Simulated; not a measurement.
DyI$_{3}$:
```cif
data_Dy2I6
_chemical_formula_sum 'Dy2 I6'
_space_group_name_H-M_alt 'P 1'
_space_group_IT_number 1
_cell_length_a 11.07606
_cell_length_b 11.07606
_cell_length_c 4.00739
_cell_angle_alpha 90.000
_cell_angle_beta 90.000
_cell_angle_gamma 120.000
loop_
_space_group_symop_operation_xyz
  'x, y, z'
loop_
_atom_site_label
_atom_site_type_symbol
_atom_site_fract_x
_atom_site_fract_y
_atom_site_fract_z
_atom_site_occupancy
Dy1 Dy 0.33333 0.66667 0.75000 1
Dy2 Dy 0.66667 0.33333 0.25000 1
I1 I 0.21294 0.42588 0.25000 1
I2 I 0.78706 0.57412 0.75000 1
I3 I 0.78706 0.21294 0.75000 1
I4 I 0.21294 0.78706 0.25000 1
I5 I 0.57412 0.78706 0.25000 1
I6 I 0.42588 0.21294 0.75000 1
```
The run started spin-polarised and ended ferromagnetic (10 μB per cell).

Relaxed with r²SCAN.

Q: Which orbitals make up the states near the band edges in plane-wave PAW r²SCAN?

A: Top 1 eV of the valence band: I 5p 77 %, Dy 4f 17 %. Bottom 1 eV of the conduction band: Dy 4f 92 %, I 5p 7 %. Projections are on Löwdin-orthogonalised atomic valence shells; empty p or d shells of many metals are not among them.

Q: Tabulate the density of states.

A: States/eV per cell of 8 atoms, in 0.25 eV bins, energy from the valence-band maximum.

```tsv
E (eV)	total	I 5p	Dy 4f	Dy 5d
-7.89	0.00	0.00	0.00	0.00
-7.64	0.00	0.00	0.00	0.00
-7.39	0.00	0.00	0.00	0.00
-7.14	0.00	0.00	0.00	0.00
-6.89	0.00	0.00	0.00	0.00
-6.64	0.00	0.00	0.00	0.00
-6.39	0.00	0.00	0.00	0.00
-6.14	0.00	0.00	0.00	0.00
-5.89	0.00	0.00	0.00	0.00
-5.64	0.00	0.00	0.00	0.00
-5.39	0.00	0.00	0.00	0.00
-5.14	0.00	0.00	0.00	0.00
-4.89	32.00	0.05	31.76	0.00
-4.64	8.00	0.00	7.96	0.00
-4.39	0.00	0.00	0.00	0.00
-4.14	0.00	0.00	0.00	0.00
-3.89	0.00	0.00	0.00	0.00
-3.64	8.00	0.05	7.90	0.00
-3.39	8.01	0.41	7.41	0.05
-3.14	2.56	1.73	0.12	0.39
-2.89	7.39	5.19	0.37	0.73
-2.64	6.05	4.52	0.18	0.31
-2.39	9.29	7.96	0.01	1.17
-2.14	14.46	12.00	0.09	2.05
-1.89	17.20	14.04	0.12	2.52
-1.64	13.68	11.65	0.21	1.48
-1.39	10.09	8.61	0.68	0.55
-1.14	14.88	8.74	5.35	0.58
-0.89	29.19	17.43	9.62	1.83
-0.64	20.42	18.21	1.03	0.95
-0.39	7.98	7.54	0.26	0.10
-0.14	6.82	6.60	0.15	0.03
0.11	0.01	0.01	0.00	0.00
0.36	0.00	0.00	0.00	0.00
0.61	16.00	1.13	14.74	0.10
0.86	0.00	0.00	0.00	0.00
1.11	0.00	0.00	0.00	0.00
1.36	0.00	0.00	0.00	0.00
1.61	0.00	0.00	0.00	0.00
1.86	16.00	0.25	15.69	0.04
2.11	0.00	0.00	0.00	0.00
2.36	0.00	0.00	0.00	0.00
2.61	8.85	0.16	7.93	0.63
2.86	1.52	0.20	0.00	1.13
3.11	1.91	0.26	0.00	1.42
3.36	1.36	0.21	0.00	1.02
3.61	2.27	0.29	0.00	1.81
3.86	5.60	0.68	0.00	4.50
4.11	7.40	0.90	0.00	5.70
4.36	11.01	1.45	0.00	8.12
4.61	7.09	1.01	0.00	5.10
4.86	13.90	2.43	0.00	9.65
5.11	5.58	0.98	0.00	3.54
5.36	6.89	1.20	0.00	3.95
```

Space group P6_3/mmc. The workflow started from a Materials Project entry (that database holds measured and hypothetical structures alike); the Crystallography Open Database copy checked does not list it. Its standing as an ambient phase is unchecked. The cell was relaxed with r²SCAN under the symmetry of its start; whether a distortion lowers the energy is not shown. The final state is ferromagnetic, chosen from 2 collinear starts compared on coarse meshes (ties went to the first, and starts can fall back to one state), not a proven ground state. Caveat: open 4f shells can settle in a state that is not the lowest. Other orbital occupations within this spin state were not tried. No Hubbard U is applied. A crystal of weakly bound chains computed without a dispersion correction: the cell and the soft elastic constants depend strongly on that. Scalar-relativistic: spin–orbit coupling is off unless named, which matters more the heavier the elements.

Potentials: the later of the program's two PAW sets.
